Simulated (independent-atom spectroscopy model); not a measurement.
## Fe₂NiP₂O₈: electron backscattering and penetration

Material: Fe₂NiP₂O₈, density 3.901 g/cm³ (from a DFT-relaxed cell). Monte Carlo simulation with 6000 electron tracks, free-atom Dirac elastic cross sections and the Joy-Luo stopping power; no straggling, secondaries or channelling.

Input settings:

```yaml
task: "sem"
elements: ["Fe", "Ni", "P", "O"]
counts: [2, 1, 2, 8]
density: 3.901   # g/cm^3
beam_energy: [3, 20, 30]   # keV
tilt: 0   # deg
```

Beam tilt 0° from the normal.

```
beam (keV)  backscatter coefficient  mean exit energy / beam energy  depth holding 99 % of tracks (nm)  median deposition depth (nm)  radius holding 90 % of exits (nm)
         3                     0.20                            0.63                                 97                            34                                 54
        20                     0.19                            0.64                               2200                           790                               1300
        30                     0.19                            0.63                               4500                          1600                               2700
```

Run: 1.4 s of CPU time on 1 thread of Intel(R) Xeon(R) Processor @ 2.60GHz (shared host), peak memory 0.87 GiB.
